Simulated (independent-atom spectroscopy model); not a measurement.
**Angle-resolved photoemission from 24 nm SiC on Al₂O₃**

Calculated: angle-resolved photoelectron peak ratio of a uniform film on a substrate, with effective attenuation lengths from TPP-2M inelastic mean free paths (nominal band gaps) corrected for elastic scattering by the single-scattering albedo, Dirac-Hartree-Slater cross sections, magic-angle geometry in the dipole approximation. Angles are from the surface normal. Film SiC (2.83 g/cm³) on Al₂O₃ (3.95 g/cm³), photon energy 9251.7 eV, peaks Si 1s (film) and Al 1s (substrate).

Attenuation lengths: 11.5 nm for the film peak in the film, 11.9 nm for the substrate peak in the film and 12.7 nm in the substrate.

The ratio is R = R∞·[1 − exp(−d/(L_f cos θ))]/exp(−d/(L_s cos θ)), with L_f and L_s the first two lengths and R∞ = 1.112 the ratio of the bulk signals, which holds the third.

| emission angle (°) | film/substrate ratio |
| --- | --- |
| 0 | 7.28 |
| 10 | 7.54 |
| 20 | 8.43 |
| 30 | 10.3 |
| 40 | 14.4 |
| 45 | 18.1 |
| 50 | 24.5 |
| 55 | 36.2 |
